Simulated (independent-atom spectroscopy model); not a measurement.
## X-ray reflectivity of Fe / In₂O₃ / Bi₂Se₃ / Al₂O₃

Calculated: specular X-ray reflectivity by Parratt recursion with Névot-Croce roughness and Henke factors; no beam divergence or background; θ is the grazing angle of incidence, not 2θ. Photon energy 6930.3 eV; layers from the top.

```tsv
layer	density (g/cm³)	thickness (nm)	roughness of its top (nm)
Fe	6.76	11.3	0.33
In₂O₃	6.18	4.84	0.23
Bi₂Se₃	6.64	18.4	0.8
Al₂O₃	3.95	substrate	0.55
```

(θ (°), log₁₀ R): (0.080, 0.00), (0.110, -0.01), (0.140, -0.01), (0.170, -0.01), (0.200, -0.01), (0.230, -0.01), (0.260, -0.02), (0.290, -0.02), (0.320, -0.03), (0.350, -0.05), (0.380, -0.11), (0.410, -0.38), (0.440, -0.69), (0.470, -1.02), (0.500, -1.54), (0.530, -1.44), (0.560, -1.55), (0.590, -1.84), (0.620, -1.78), (0.650, -1.70), (0.680, -1.87), (0.710, -2.18), (0.740, -2.21), (0.770, -2.14), (0.800, -2.27), (0.830, -2.59), (0.860, -2.70), (0.890, -2.54), (0.920, -2.55), (0.950, -2.78), (0.980, -2.98), (1.010, -2.83), (1.040, -2.72), (1.070, -2.81), (1.100, -3.04), (1.130, -3.11), (1.160, -3.00), (1.190, -2.99), (1.220, -3.18), (1.250, -3.47), (1.280, -3.49), (1.310, -3.35), (1.340, -3.37), (1.370, -3.57), (1.400, -3.69), (1.430, -3.53), (1.460, -3.42), (1.490, -3.47), (1.520, -3.66), (1.550, -3.77)

The reflectivity stays below one half from 0.41° on. Away from its ends the grid shows 8 minima deeper than 0.02 in log₁₀ R, and log₁₀ R is -3.8 at 1.55°.
